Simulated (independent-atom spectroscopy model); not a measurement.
**X-ray reflectivity of SrTiO₃ / InP**

Model calculation of the specular X-ray reflectivity by Parratt recursion with Névot-Croce roughness and Henke factors; no beam divergence or background; θ is the grazing angle of incidence, not 2θ. Photon energy 8047.8 eV; layers from the top.

```
 layer  density (g/cm³)  thickness (nm)  roughness of its top (nm)
SrTiO₃             4.59            3.94                       0.55
   InP             4.81       substrate                        0.7
```

| θ (°) | log₁₀ R |
| --- | --- |
| 0.1 | -0.02 |
| 0.15 | -0.03 |
| 0.2 | -0.04 |
| 0.25 | -0.08 |
| 0.3 | -0.32 |
| 0.35 | -0.98 |
| 0.4 | -1.38 |
| 0.45 | -1.69 |
| 0.5 | -1.96 |
| 0.55 | -2.18 |
| 0.6 | -2.39 |
| 0.65 | -2.58 |
| 0.7 | -2.75 |
| 0.75 | -2.91 |
| 0.8 | -3.05 |
| 0.85 | -3.19 |
| 0.9 | -3.31 |
| 0.95 | -3.43 |
| 1 | -3.54 |
| 1.05 | -3.65 |
| 1.1 | -3.75 |
| 1.15 | -3.85 |
| 1.2 | -3.96 |
| 1.25 | -4.06 |
| 1.3 | -4.16 |
| 1.35 | -4.26 |
| 1.4 | -4.36 |
| 1.45 | -4.46 |
| 1.5 | -4.57 |
| 1.55 | -4.67 |
| 1.6 | -4.77 |
| 1.65 | -4.88 |
| 1.7 | -4.98 |
| 1.75 | -5.08 |
| 1.8 | -5.18 |
| 1.85 | -5.28 |
| 1.9 | -5.38 |
| 1.95 | -5.48 |
| 2 | -5.57 |
| 2.05 | -5.67 |
| 2.1 | -5.76 |
| 2.15 | -5.85 |
| 2.2 | -5.95 |
| 2.25 | -6.04 |
| 2.3 | -6.14 |
| 2.35 | -6.23 |
| 2.4 | -6.33 |
| 2.45 | -6.43 |
| 2.5 | -6.53 |
| 2.55 | -6.64 |
| 2.6 | -6.74 |
| 2.65 | -6.85 |
| 2.7 | -6.95 |
| 2.75 | -7.06 |
| 2.8 | -7.17 |
| 2.85 | -7.28 |
| 2.9 | -7.38 |
| 2.95 | -7.49 |
| 3 | -7.60 |
| 3.05 | -7.71 |

The reflectivity stays below one half from 0.3° on. Away from its ends the grid shows no minima deeper than 0.02 in log₁₀ R, and log₁₀ R is -7.7 at 3.05°.
